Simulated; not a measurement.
With plane-wave PAW PBE, MgTi3N in the anti-perovskite structure (Pm-3m) relaxes to a = 4.192 Å. Mg has 12 nearest neighbours from 2.96 Å (cuboctahedral); N has 6 nearest neighbours from 2.10 Å (octahedral). Its formation energy from the elements is -0.71 eV/atom, with no fitted shifts.

Electronic character: metallic (no gap). The magnetic state found is non-magnetic (starting moments vanished).

An equation-of-state fit gives a bulk modulus of 140 GPa.

The start of the workflow was typed in or built on a structure type; neither database checked (COD, Materials Project) lists it. Its standing as an ambient phase is unchecked. The PBE relaxation kept the symmetry of its start; its stability against distortions is not shown here. The workflow began spin-polarised and lost its moments. The references are the lowest solids computed at this level, not always the standard phases (solids in place of the gases).

Potentials: the earlier of the program's two PAW sets.
